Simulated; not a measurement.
## Heat-confining layers

A comparison from first-principles data. The layers that confine heat around a phase-change memory cell, and thermal barrier coatings, want the lowest attainable thermal conductivity.

The reference row is α-quartz SiO2. High-temperature limit of the Cahill–Pohl model. A layer 10 nm thick carries 2 GW/m².

Data:

Methods, by column: v_l, v_t, Young's modulus: r²SCAN, elastic tensor, Hill average; volume per atom: r²SCAN, relaxed cell; gap: r²SCAN.

Model: κ_min = k_B n^(2/3)(v_l + 2v_t)/2.48 = 0.5567 (v_l + 2v_t)/V^(2/3); drop = flux × thickness/κ_min; relative value = κ_min/κ_min,ref.

```
crystal                   v_l (km/s)  v_t (km/s)  V (Å³/atom)  Young's modulus (GPa)  E_g (eV)  κ_min (W/(m·K))  temperature drop (K)  κ_min (relative)
------------------------  ----------  ----------  -----------  ---------------------  --------  ---------------  --------------------  ----------------
AgI (wurtzite)                  2.54        0.95        35.58                   13.9      1.86            0.228                    88              0.16
AgBr (rock salt)                3.02        1.25        24.20                   28.2      1.29            0.367                    54              0.25
MgS (wurtzite)                  6.52        3.18        22.68                   56.2      4.15            0.895                    22              0.61
α-quartz SiO2, reference        6.07        4.09        12.62                   95.7      6.60            1.464                    14              1.00
GaN (wurtzite)                  7.56        4.32        11.37                    287      2.35            1.784                    11              1.22
2H-SiC                         12.41        7.90        10.34                    466      2.65            3.309                   6.0              2.26
```

Started from generated or typed cells, with no claim that the phase is known: MgS (wurtzite). Runs started from generated or typed cells of the structure named: GaN; 2H-SiC. Over 15 meV/atom above the lowest phase of their formula at hand: MgS (wurtzite) (22 meV/atom, r²SCAN). Spin–orbit coupling is left out unless named; in separate runs it moves the gap by AgI −0.22 eV (r²SCAN), AgBr −0.08 eV (r²SCAN); it moves the gap of GaN by under 0.05 eV.

Worked example:

Arithmetic for AgI:

- κ_min = 0.5567 × (2.54 + 2 × 0.95)/35.58^(2/3) = 0.228 W/(m·K)
- temperature drop: 2 GW/m² × 10 nm/0.228 = 88 K
- relative κ_min: 0.228/1.464 = 0.16

Result:

By relative κ_min (lowest first): AgI (0.16 ± 0.0035), AgBr (0.25 ± 0.0056), MgS (wurtzite) (0.61 ± 0.014), α-quartz SiO2 (1.00 ± 0.022), GaN (1.22 ± 0.027), 2H-SiC (2.26 ± 0.051). The ± follows from allowances picked for this note (v_l 3 %, v_t 3 %, volume per atom 1 %), carried to first order and added in quadrature, each row's own inputs moving alone; ≈ joins neighbours closer than their two ± added in quadrature. On this figure 3 of 5 candidates do clearly better than the reference.

κ_min rises with Young's modulus in these rows (rank correlation 1.00 over 6 rows). The usual reason: stiff bonds mean fast sound. κ_min falls with volume per atom in these rows (rank correlation −1.00 over 6 rows). The usual reason: large atoms bring long, soft bonds and fewer oscillators per volume.

Caveats:

κ_min estimates the floor for disordered forms near or above the Debye temperature; it is no prediction for the crystal, which as a rule conducts more, and far more where bonds are stiff. Only crystals with gaps over 1.2 eV at this level were drawn, so that electrons carry little heat when undoped. Where several phases of a formula are at hand, those over 0.1 eV/atom above the lowest were not drawn (by r²SCAN where it compared them, else by the largest value; a layered or molecular lowest phase counts only with a dispersion term); other phases could lie lower still. Crystals of Pb, Bi, Tl or Hg, those whose gap spin–orbit coupling moves by over 0.3 eV, and those of Te, I or Sb with no such test at hand were not drawn. Values belong to the structures named, which need not be the stable ones; other polymorphs differ. Rows were sampled with a lean to familiar crystals, related or not, whatever their agreement with measurement; tables with many equal figures were not kept. Limits of the draw: no hydrogen; for moduli and speeds, an anisotropy index under 2.5, no layered crystals; no unfamiliar magnets, and cubic perovskites only if shown or known to be stable. As a rule kept out of such tables: 4f compounds, open-shell compounds run without a Hubbard term, cells found unstable in the tests at hand, cells close to a higher symmetry, and runs set to a pressure or over 12 % in volume from the crystal's fullest run.
